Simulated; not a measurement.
In plane-wave PAW PBEsol, BaTiO₃ in the orthorhombic phase (Amm2; Ba on 2a, Ti on 2b, O on 4e, O on 2a) relaxes to a = 3.950 Å, b = 5.658 Å, c = 5.679 Å. Ba has 12 nearest neighbours from 2.75 Å (cuboctahedral). Its formation energy from the elements is -3.18 eV/atom, with no fitted shifts.

It is gapped at this level: 2.15 eV (indirect). The screened hybrid HSE06 puts the gap at 3.64 eV. Gap from PBEsol with spin–orbit coupling: 2.15 eV. Electrons at the band edge weigh 0.47, 0.76, 1.1 mₑ (principal values).

An equation-of-state fit gives a bulk modulus of 123 GPa. Born charges are Ba +2.80, Ti +6.37, O -3.19 to -2.99 e.

This is a known low-temperature phase of the composition, computed here at zero pressure and temperature. The PBEsol relaxation kept the symmetry of its start; its stability against distortions is not shown here. No spin polarisation was allowed. The references are the lowest solids computed at this level, not always the standard phases (solids in place of the gases). Scalar-relativistic: spin–orbit coupling is off unless named, which matters more the heavier the elements.

Potentials: the earlier of the program's two PAW sets. The files were generated under PBE; for other functionals the program regenerates the frozen cores, and for LDA and PBEsol the local potential too.
